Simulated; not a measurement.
ZrS2:
```
ZrS2
1.0
    3.68035     0.00000     0.00000
   -1.84018     3.18728     0.00000
    0.00000     0.00000     5.93347
Zr S
1 2
Cartesian
  0.00000   0.00000   0.00000
  0.00000   2.12485   1.43832
  1.84018   1.06243   4.49515
```

x, y and z are the axes in which the lattice vectors are written.

Problem. Give the high-frequency dielectric tensor and the Born effective charge tensors of the independent atoms from DFPT, the unnamed program at the r²SCAN+D4 level (PAW).

Solution. 
ε∞:
```
9.42  0.00  0.00
0.00  9.42  0.00
0.00  0.00  4.83
```
Z* of atom 1 (Zr), rows: field, columns: displacement, in e:
```
6.75  0.00  0.00
0.00  6.75  0.00
0.00  0.00  1.91
```
Z* of atom 2 (S), rows: field, columns: displacement, in e:
```
-3.37   0.00   0.00
 0.00  -3.37   0.00
 0.00   0.00  -0.96
```

Static charges for comparison (Bader): Zr1 +2.20, S2 -1.10 e. Born charges measure polarisation by displacement and can exceed these by far.

Space group P-3m1 (CdI2 type). The r²SCAN+D4 relaxation kept the symmetry of its start. The run is not spin-polarised. Spin–orbit coupling is left out wherever it is not named.

Potentials: the later of the program's two PAW sets.
